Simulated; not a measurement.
ZnIn2O4:
```
CELL_PARAMETERS angstrom
     -2.34822     2.34822     5.01343
      2.34822    -2.34822     5.01343
      2.34822     2.34822    -5.01343
ATOMIC_POSITIONS crystal
  In 0.50000 0.50000 0.00000
  In 0.25000 0.75000 0.50000
  Zn 0.00000 0.00000 0.00000
  O  0.33504 0.85327 0.96228
  O  0.89099 0.37277 0.03772
  O  0.14673 0.10901 0.48177
  O  0.62723 0.66496 0.51823
```

Relaxed with PBEsol.

**Question.** Give the optical modes at the zone centre with their infrared activity from DFPT, the unnamed program at the PBEsol level (PAW).

**Answer.** Transverse frequencies, without the LO–TO term; a row sums one degenerate level.

```tsv
ω (cm⁻¹)	degeneracy	IR ((D/Å)²/amu)	activity	symmetry
103	2	0.87	IR	E
117	1	0.03	IR	B
144	2	2.42	IR	E
205	1	2.19	IR	B
283	2	6.70	IR	E
286	1	0.00	IR-inactive	A
314	1	6.30	IR	B
460	2	42.43	IR	E
508	1	2.45	IR	B
534	1	0.00	IR-inactive	A
544	2	5.74	IR	E
546	1	18.96	IR	B
603	1	0.00	IR-inactive	A
```

**Question.** How high does the top mode go among those that the LO–TO term moves?

**Answer.** 581 cm⁻¹ for q along x, 581 cm⁻¹ for q along y, 626 cm⁻¹ for q along z.

Space group I-4. The cell is a constructed one: a structure type filled with these elements; neither database checked (COD, Materials Project) lists it. Its standing as an ambient phase is unchecked. The PBEsol relaxation kept the symmetry of its start; of distortions, only those at the zone centre were tested.

Potentials: the earlier of the program's two PAW sets. The files were generated under PBE; for other functionals the program regenerates the frozen cores, and for LDA and PBEsol the local potential too.
